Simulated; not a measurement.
Input and command of a calculation (plane waves; scalar-relativistic PAW potentials unless the input names others):

```yaml
crystal:
  lattice:
    - [3.7691252157, 0.0, 0.0]
    - [0.0, 2.1567111088, 3.7355265217]
    - [0.0, -2.1567111088, 3.7355265217]
  atoms:
    - { symbol: Ca, position: [0.0, 0.9999859182, 0.9999859182] }
    - { symbol: Cu, position: [0.5, 0.3333125172, 0.3333125172] }
    - { symbol: Ge, position: [0.5, 0.6666520646, 0.6666520646] }
basis:
  ecutwfc: "120 eV"
kpoints:
  mp_grid: { grid: [12, 12, 12] }
hamiltonian:
  xc: r2scan
scf:
  occupations: { method: gaussian, width: 0.1 }
  max_iter: 75
output:
  forces: true
  eigenvalues: true
  stress: true
```

```bash
dft run input.yaml --threads 1 --pin off --max-ram 2560MiB --backend cpu --events-out ev --progress --plain --runs-dir out
```

Abridged log:
```
Warning: the atoms were moved onto the symmetric positions of the space group found under crystal.symmetry.tolerance 1.0e-5 (fractional; ...
Basis set: ecut = 120 eV, 187 PW (Γ), exchange–correlation on 60×64×64 points (64 copies of the dense FFT grid, shifted against one another)
Bands: 26, of which v1, the nominal top of the filled ones, is band 22 counted from 1 (21 counted from 0)
Symmetry: 12 space group operations
k-points: 133 of 1728 (time reversal used)
SCF iter   1: F=—  HF=-12493.487423 eV  |F-HF|=—  |Δ(HF+E_count)|=         —  Δρ=1.02e0  dr2=3.58e2  dr2_τ=5.36e0  ethr=1.77e-3  ⟨swp⟩=5.0  Hψ=13822  notcnv=0
SCF iter   2: F=—  HF=-12372.160178 eV  |F-HF|=—  |Δ(HF+E_count)|=    1.21e2  Δρ=4.72e-1  dr2=8.19e1  dr2_τ=1.16e0  ethr=1.77e-3  ⟨swp⟩=5.8  Hψ=13379  notcnv=0  defer=5
SCF iter   3: F=—  HF=-12343.609066 eV  |F-HF|=—  |Δ(HF+E_count)|=    2.86e1  Δρ=1.71e-1  dr2=1.10e1  dr2_τ=2.31e-1  ethr=1.77e-3  ⟨swp⟩=4.2  Hψ=9257  notcnv=0
SCF iter   4: F=—  HF=-12339.854375 eV  |F-HF|=—  |Δ(HF+E_count)|=    3.75e0  Δρ=6.30e-2  dr2=1.88e0  dr2_τ=2.09e-2  ethr=1.77e-3  ⟨swp⟩=2.5  Hψ=7880  notcnv=0  defer=46
SCF iter   5: F=—  HF=-12338.963031 eV  |F-HF|=—  |Δ(HF+E_count)|=   8.91e-1  Δρ=1.42e-2  dr2=1.09e-1  dr2_τ=7.84e-4  ethr=1.77e-3  ⟨swp⟩=2.1  Hψ=6386  notcnv=0  defer=42
SCF iter   6: F=—  HF=-12338.912327 eV  |F-HF|=—  |Δ(HF+E_count)|=   5.07e-2  Δρ=9.61e-4  dr2=8.91e-4  dr2_τ=3.33e-5  ethr=2.53e-4  ⟨swp⟩=2.2  Hψ=5127  notcnv=0  defer=42
SCF iter   7: F=—  HF=-12338.912085 eV  |F-HF|=—  |Δ(HF+E_count)|=   2.42e-4  Δρ=3.78e-4  dr2=6.90e-5  dr2_τ=4.00e-7  ethr=2.07e-6  ⟨swp⟩=2.0  Hψ=3882  notcnv=0  defer=42
SCF iter   8: F=—  HF=-12338.912045 eV  |F-HF|=—  |Δ(HF+E_count)|=   4.02e-5  Δρ=5.27e-5  dr2=1.59e-6  dr2_τ=1.75e-8  ethr=1.60e-7  ⟨swp⟩=2.0  Hψ=4586  notcnv=0  defer=42
SCF iter   9: F=-12338.912044 eV  HF=-12338.912044 eV  |F-HF|=1.21e-8  |Δ(HF+E_count)|=   7.03e-7  Δρ=6.45e-6  dr2=2.15e-8  dr2_τ=3.37e-10  ethr=2.33e-10  ⟨swp⟩=4.4  Hψ=13807  notcnv=0
SCF 1 converged in 9 iterations: F = -12338.912044 eV  dr2 = 2.15e-8
SCF converged after 9 iterations
Free energy (F): -12338.912044 eV
Harris-Foulkes:  -12338.912044 eV  (|F-HF|=1.21e-8)
Internal energy: -12338.906079 eV  (E = F + TS)
E sigma→0 (E₀):  -12338.909062 eV
Entropy (-TS):   -0.005965 eV (-1.988 meV/atom)
Fermi energy:    9.619045 eV
--- Forces (eV/Å), atoms counted from 1 ---
  atom   1  Ca     0.00000000     0.00000000     0.00000000
  atom   2  Cu     0.00000000     0.00000000     0.00000000
  atom   3  Ge     0.00000000     0.00000000     0.00000000
--- Stress (GPa, compression-positive) ---
        7.888152       0.000000       0.000000
        0.000000     -20.677748       0.000000
        0.000000       0.000000     -20.677748
  P = ⅓ Tr σ = -11.1558 GPa (-111.558 kbar)
```

Question: Find the fault.

Answer: The fault is a cutoff far too low (basis.ecutwfc: 500 → "120 eV", the first being the value of the sound run). Setting it back cures it. The log, from which this was withheld above, says: «Warning: basis.ecutwfc = 120 eV is below the records' recommended 500 eV, and the density's cutoff is lower with it unless basis.ecutrho_ratio is high enough to keep the records' density cutoff: compare with a run at a higher cutoff» The run converged all the same, with an energy at zero smearing 139.5 eV/atom above the reference's, pressure -11.16 GPa, largest force 0.000 eV/Å, no gap on the mesh, so convergence alone doesn't show that an input is right. A reference run from the same start on usual settings converged with pressure -1.63 GPa, largest force 0.000 eV/Å, no gap on the mesh.

Time: 10 s on 1 thread of Arm Neoverse V1, on a shared host, peak memory 0.35 GiB.